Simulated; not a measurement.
## Two-dimensional V2OSe2, first-principles data

V2OSe2:
```xyz
5
Lattice="3.9044 0.0000 0.0000 0.0000 3.9044 0.0000 0.0000 0.0000 33.0000" Properties=species:S:1:pos:R:3 pbc="T T F"
O      0.0000     0.0000    16.5000
V      0.0000     1.9522    16.5000
V      1.9522     0.0000    16.5000
Se     1.9522     1.9522    18.2113
Se     1.9522     1.9522    14.7887
```
The run is spin-polarised; directions of the spins, atom by atom: 0 ↑ ↓ 0 0.
Free-standing layer in the xy plane with vacuum along z and no interaction between images.

Method: the unnamed program at the r²SCAN+D4 level (PAW). Lattice and atoms are relaxed at this level; other levels are named.

**Structure**

```
Item                                        Result
-------------------------------------  -----------
In-plane lattice                       a = 3.904 Å
Distance between the outermost nuclei       3.42 Å
```

**Electronic structure**

```
Item                     Value
--------------------  --------
Electronic character  metallic
Work function          5.78 eV
```

**Magnetism**

```
Quantity                   Result
--------------  -----------------
Magnetic order  antiferromagnetic
Net moment       0.00 μB per atom
```

**Charges**

```
Quantity                             Result
-------------  ----------------------------
Bader charges  O -1.28, V +1.50, Se -0.86 e
```

Space group P4/mmm (V2Se2O-type). The layer was typed in or built on a layer type; whether it exists free-standing was not checked. The cell was relaxed with r²SCAN+D4 under the symmetry of its start, as lowered by the spin order; whether a distortion lowers the energy is not shown. Spin order of the final state: antiferromagnetic, chosen from 3 collinear starts compared on coarse meshes (ties went to the first, and starts can fall back to one state), not a proven ground state. Other orbital occupations within this spin state were not tried. No Hubbard U is applied. The compound may be a true metal, but semilocal functionals without U, or a wrong spin order, can also close a gap.

Potentials: the later of the program's two PAW sets.
